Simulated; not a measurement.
**SiP2 and its competing phases**

Method: DFT PBE, scalar-relativistic, plane waves, PAW. All cells share a 420 eV cutoff and Γ-centred k meshes spaced at most about 0.3 Å⁻¹ (about 0.25 or finer for metals, 2π included). No spin polarisation.

The zero of energy is the elements' standard structures at the same level; no fitted shifts are applied. The references include black phosphorus.

Temperature and zero-point effects are left out. Weakly bound directions are ill-defined at this level, which has no dispersion term (Pbam), and this can change margins and order among such cells. The reference form of P is held partly by dispersion forces, which this level lacks.

The competitors are the elements and 2 reference phases of this chemical system (from databases or known types: SiP, SiP2), relaxed at the same level; other known phases may be missing.

The candidate was reached from: ordered vacancies on the cation sites of nickel arsenide.

```yaml
crystal:
  lattice:
    - [3.49727, 0.00000, 0.00000]
    - [-1.74863, 3.02872, 0.00000]
    - [0.00000, 0.00000, 4.31247]
  atoms:
    - { symbol: Si, position: [0.00000, 0.00000, 0.00000] }
    - { symbol: P, position: [0.33333, 0.66667, 0.31850] }
    - { symbol: P, position: [0.66667, 0.33333, 0.68150] }
```

**Question.** Is it stable, and against what?

**Answer.** Not the lowest form: another structure of the same formula lies lower. Its formation energy is 0.096 eV/atom. The lowest competing phase at this composition is this:

```tsv
phase	space group	source	share of atoms	ΔE_f (eV/atom)
SiP2	Pbam (No. 55)	Materials Project	1.0000	-0.151
```

The candidate lies 0.25 eV/atom above this phase. The candidate matches no cell in the subsets of the Crystallography Open Database and the Materials Project at hand. A phase this far over the hull is unlikely to be made. Shaken at random and relaxed again on a coarse mesh it fell by about 103 meV/atom, so it probably isn't a firm minimum. 
